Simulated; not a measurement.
hypothetical FeGe (rock salt)

```xyz
2
Lattice="0.0000 2.5109 2.5109 2.5109 0.0000 2.5109 2.5109 2.5109 0.0000" Properties=species:S:1:pos:R:3 pbc="T T T"
Ge     0.0000     0.0000     0.0000
Fe     2.5109     2.5109     2.5109
```

The slice is a {100} plane (indices of the conventional cell) through the point (0.500, 0.500, 0.500) (fractional), spanned by u = [100] and v = [0 1 -1] in vectors of this cell: u (3.55 Å) and v (3.55 Å, at 90° to u). It covers one period; positions are fractions (u, v).

Level of theory: r2SCAN (plane waves to 500 eV, PAW, scalar-relativistic). k mesh 16×16×16. Inside the PAW spheres the values are not all-electron values, and peaks at nuclei hang on which shells count as valence. FeGe was placed on the rocksalt prototype; in this space group it isn't among the measured cells at hand, so it is a hypothetical phase, unless it forms under other conditions; the measured ambient cells at hand have space group No. 198. FeGe was relaxed with its symmetry unable to fall. Relaxed FeGe ends ferromagnetic. Other magnetic orders were not checked, so this need not be the ground state.

Question: The ELF has a maximum in the middle third of the Ge–Fe line. Where, and how high?

Answer: 0.53, 1.1 Å from Ge.

Question: What is the ELF at the density minimum of the shortest Ge–Fe line in this plane (2.51 Å)?

Answer: 0.4.

Question: What is the valence density on the shortest Ge–Fe line in this plane (2.51 Å), at its minimum between the atoms?

Answer: 0.37 e/Å³.

Question: Sketch the ELF of the up spins on this plane as a map.

Answer: 
| v \ u | 0.00 | 0.08 | 0.17 | 0.25 | 0.33 | 0.42 | 0.50 | 0.58 | 0.67 | 0.75 | 0.83 | 0.92 |
|---|---|---|---|---|---|---|---|---|---|---|---|---|
| 0.92 | x | x | 0.36 | 0.20 | 0.23 | 0.30 | 0.31 | 0.30 | 0.23 | 0.20 | 0.36 | x |
| 0.83 | 0.44 | 0.36 | 0.24 | 0.21 | 0.39 | 0.45 | 0.45 | 0.45 | 0.39 | 0.21 | 0.24 | 0.36 |
| 0.75 | 0.22 | 0.20 | 0.21 | 0.40 | 0.47 | 0.42 | 0.39 | 0.42 | 0.47 | 0.40 | 0.21 | 0.20 |
| 0.67 | 0.18 | 0.23 | 0.39 | 0.47 | 0.41 | 0.29 | 0.21 | 0.29 | 0.41 | 0.47 | 0.39 | 0.23 |
| 0.58 | 0.23 | 0.30 | 0.45 | 0.42 | 0.29 | x | x | x | 0.29 | 0.42 | 0.45 | 0.30 |
| 0.50 | 0.23 | 0.31 | 0.45 | 0.39 | 0.21 | x | x | x | 0.21 | 0.39 | 0.45 | 0.31 |
| 0.42 | 0.23 | 0.30 | 0.45 | 0.42 | 0.29 | x | x | x | 0.29 | 0.42 | 0.45 | 0.30 |
| 0.33 | 0.18 | 0.23 | 0.39 | 0.47 | 0.41 | 0.29 | 0.21 | 0.29 | 0.41 | 0.47 | 0.39 | 0.23 |
| 0.25 | 0.22 | 0.20 | 0.21 | 0.40 | 0.47 | 0.42 | 0.39 | 0.42 | 0.47 | 0.40 | 0.21 | 0.20 |
| 0.17 | 0.44 | 0.36 | 0.24 | 0.21 | 0.39 | 0.45 | 0.45 | 0.45 | 0.39 | 0.21 | 0.24 | 0.36 |
| 0.08 | x | x | 0.36 | 0.20 | 0.23 | 0.30 | 0.31 | 0.30 | 0.23 | 0.20 | 0.36 | x |
| 0.00 | x | x | 0.44 | 0.22 | 0.18 | 0.23 | 0.23 | 0.23 | 0.18 | 0.22 | 0.44 | x |

Values: ELF of the up spins. Points within 0.5 Å of a nucleus are blanked (x), as the pseudised field means little there.
